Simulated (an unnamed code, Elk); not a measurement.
Code against code: SrCd (Pm-3m)

```
Sr Cd
1.0
     4.00300    0.00000    0.00000
     0.00000    4.00300    0.00000
     0.00000    0.00000    4.00300
Sr Cd
1 1
Direct
  0.50000 0.50000 0.50000
  0.00000 0.00000 0.00000
```

Cell and positions are as listed in the database, not relaxed. Both programs use PBEsol, scalar-relativistic bands, a 8×8×8 mesh for the density and a 12×12×12 mesh for the levels. Elk 11.2.3 with local patches: APW+lo, RKmax 7.5, extra and conduction local orbitals on the fine mesh. The unnamed code: LAPW with a basis error target of 1 meV/atom.

(1) How do the interband spectra along x compare, as means of ε₂ over windows of 3 eV (independent particles; Gaussian lines of σ = 0.15 eV in the unnamed code, Lorentzian lines of half width 0.19 eV in Elk)?

(2) And the Drude plasma energy along x?

Answers

(1) 

```tsv
window (eV)	Elk	unnamed code	unnamed code/Elk
3 to 6	3.40	3.32	0.98
6 to 9	1.16	1.11	0.96
9 to 12	0.69	0.69	1.00
12 to 15	0.23	0.19	0.81
15 to 18	0.37	0.33	0.91
18 to 21	1.18	1.23	1.04
21 to 24	1.19	1.21	1.02
```

Lorentzian tails move some weight between windows, most of all next to a gap or a strong peak.

(2) Elk's sum at the mesh points (smearing 0.19 eV) gives 4.87 eV, the unnamed code's at the mesh points (smearing 0.027 eV) 5.89 eV, and a sum over the unnamed code's slopes with each state quadratic over its cell 4.68 eV. Sums at mesh points hang on mesh and smearing, so their spread is mostly sampling and not basis.

Caveats: filled d bands lie too high at this level, so their transitions start too early; these sums move with the mesh, by several per cent and more for small sheets.

Wall times with 2 atoms in the input: PBEsol band structure in the unnamed code, 56 s on one thread of Intel Xeon 6975P-C (Granite Rapids). The times give a sense of scale. The hosts were shared, and the unnamed code was a development build.
